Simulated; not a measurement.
A starting guess for Ge:

```
CELL_PARAMETERS angstrom
      0.00000     2.83000     2.83000
      2.83000     0.00000     2.83000
      2.83000     2.83000     0.00000
ATOMIC_POSITIONS crystal
  Ge 0.50000 0.50000 0.50000
  Ge 0.75000 0.75000 0.75000
```

Q: What pressure does the unnamed program at the PBE+D3(BJ) level (PAW) find here?

A: 1.4 GPa.

Q: Cell and atoms are relaxed under the start's symmetry. What changes?

A: The volume grows by 2.2 % and the energy changes by -2 meV/atom; space group Fd-3m. Structure at the end of this first relaxation, on a coarse k-mesh:
```
CELL_PARAMETERS angstrom
      0.00000     2.85054     2.85054
      2.85054     0.00000     2.85054
      2.85054     2.85054     0.00000
ATOMIC_POSITIONS crystal
  Ge 0.50000 0.50000 0.50000
  Ge 0.75000 0.75000 0.75000
```

The cell was relaxed with PBE+D3(BJ) under the symmetry of its start.

Potentials: the earlier of the program's two PAW sets.
